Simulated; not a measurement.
Is this Cs3Rb2AgN2 stable against decomposition?

Computed with DFT PBE, scalar-relativistic, plane waves, PAW. All cells share a 420 eV cutoff and Γ-centred k meshes spaced about 0.3 Å⁻¹ or finer (0.25 for metals, 2π included). No spin polarisation.

The zero of energy is the elements' standard structures at the same level (N₂ as a molecule); no fitted shifts are applied.

Temperature and zero-point effects are left out.

The competitors are the elements and 2 reference phases of this chemical system (from databases or known types: CsRb, CsRb3), relaxed at the same level; some compounds that the part of the Crystallography Open Database at hand lists (CsN) aren't among them, so the margin is a lower bound.

The candidate was reached from: random cell.

```cif
data_structure
_symmetry_space_group_name_H-M 'P 1'
_symmetry_Int_Tables_number 1
_cell_length_a 8.5211
_cell_length_b 8.5211
_cell_length_c 8.8679
_cell_angle_alpha 90.000
_cell_angle_beta 90.000
_cell_angle_gamma 90.000
_cell_volume 643.89
loop_
_atom_site_label
_atom_site_type_symbol
_atom_site_fract_x
_atom_site_fract_y
_atom_site_fract_z
_atom_site_occupancy
Cs1 Cs 0.00000 0.00000 0.00000 1
Cs2 Cs 0.00000 0.50000 0.00000 1
Cs3 Cs 0.50000 0.00000 0.00000 1
Rb1 Rb 0.00000 0.50000 0.50000 1
Rb2 Rb 0.50000 0.00000 0.50000 1
Ag1 Ag 0.00000 0.00000 0.50000 1
N1 N 0.50000 0.50000 0.43730 1
N2 N 0.50000 0.50000 0.56270 1
```

Question: Is it stable, and against what?

Answer: Not stable. Its formation energy is 0.219 eV/atom. The lowest competing mixture at this composition is this:

```
 phase  space group   source  share of atoms  ΔE_f (eV/atom)
    Cs            -  element          0.3750         -0.0025
    Rb            -  element          0.2500         -0.0019
    Ag            -  element          0.1250         -0.0048
N₂ gas            -  element          0.2500           0.000
```

The lowest database cells of Cs (-0.0025), Rb (-0.0019) and Ag (-0.0048) lie slightly below the reference, hence the non-zero entries.

The mixture lies at -0.002 eV/atom, and the candidate lies at least 0.22 eV/atom above it. Such a cell could exist only far from equilibrium. It holds N–N pairs as short as in free N₂ molecules (shortest 1.11 Å).
